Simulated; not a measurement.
An input:

Input:
```yaml
crystal:
  lattice:
    - [0.0, 6.4775661014, 12.1568005235]
    - [5.3165101947, 0.0, 12.1568005235]
    - [5.3165101947, 6.4775661014, 0.0]
  atoms:
    - { symbol: S, position: [0.8835866709, 0.7651235479, 0.7721256714] }
    - { symbol: S, position: [0.7651235479, 0.8835866709, 0.5791641098] }
    - { symbol: S, position: [0.5791641098, 0.7721256714, 0.7651235479] }
    - { symbol: S, position: [0.7721256714, 0.5791641098, 0.8835866709] }
    - { symbol: S, position: [0.3664133291, 0.4848764521, 0.4778743286] }
    - { symbol: S, position: [0.4848764521, 0.3664133291, 0.6708358902] }
    - { symbol: S, position: [0.6708358902, 0.4778743286, 0.4848764521] }
    - { symbol: S, position: [0.4778743286, 0.6708358902, 0.3664133291] }
    - { symbol: S, position: [0.8196827902, 0.9355528194, 0.8942925283] }
    - { symbol: S, position: [0.9355528194, 0.8196827902, 0.3504718621] }
    - { symbol: S, position: [0.3504718621, 0.8942925283, 0.9355528194] }
    - { symbol: S, position: [0.8942925283, 0.3504718621, 0.8196827902] }
    - { symbol: S, position: [0.4303172098, 0.3144471806, 0.3557074717] }
    - { symbol: S, position: [0.3144471806, 0.4303172098, 0.8995281379] }
    - { symbol: S, position: [0.8995281379, 0.3557074717, 0.3144471806] }
    - { symbol: S, position: [0.3557074717, 0.8995281379, 0.4303172098] }
    - { symbol: S, position: [0.0150495213, 0.8883226601, 0.7953855663] }
    - { symbol: S, position: [0.8883226601, 0.0150495213, 0.3012422524] }
    - { symbol: S, position: [0.3012422524, 0.7953855663, 0.8883226601] }
    - { symbol: S, position: [0.7953855663, 0.3012422524, 0.0150495213] }
    - { symbol: S, position: [0.2349504787, 0.3616773399, 0.4546144337] }
    - { symbol: S, position: [0.3616773399, 0.2349504787, 0.9487577476] }
    - { symbol: S, position: [0.9487577476, 0.4546144337, 0.3616773399] }
    - { symbol: S, position: [0.4546144337, 0.9487577476, 0.2349504787] }
    - { symbol: S, position: [0.9499508414, 0.0611392526, 0.6155455727] }
    - { symbol: S, position: [0.0611392526, 0.9499508414, 0.3733643333] }
    - { symbol: S, position: [0.3733643333, 0.6155455727, 0.0611392526] }
    - { symbol: S, position: [0.6155455727, 0.3733643333, 0.9499508414] }
    - { symbol: S, position: [0.3000491586, 0.1888607474, 0.6344544273] }
    - { symbol: S, position: [0.1888607474, 0.3000491586, 0.8766356667] }
    - { symbol: S, position: [0.8766356667, 0.6344544273, 0.1888607474] }
    - { symbol: S, position: [0.6344544273, 0.8766356667, 0.3000491586] }
kpoints:
  mp_grid: { grid: [4, 4, 4] }
basis: { xc_grid: 2 }
hamiltonian:
  xc: pbesol
  pseudopotentials: { paw: { folder: ./paw }, kind: paw }
scf:
  occupations: { method: gaussian, width: 0.01 }
relax:
  f_tol: 0.01
  max_steps: 60
  cell: { stress_tol: 0.008 }
output: { eigenvalues: true }
```

### Question
How many symmetry operations and irreducible k-points will the run report?

### Answer
8 operations, 18 of 64 k-points.

### Question
With a cutoff of 420 eV, how many plane waves at Γ?

### Answer
16309.

It took roughly 17 core-minutes on shared server cores.

Space group Fddd (α-S8). Symmetry was held in the PBEsol relaxation. A crystal of weakly bound molecules computed without a dispersion correction: the cell and the soft elastic constants depend strongly on that.

Potentials: the earlier of the program's two PAW sets. The files were generated under PBE; for other functionals the program regenerates the frozen cores, and for LDA and PBEsol the local potential too.

The program is a plane-wave DFT code.
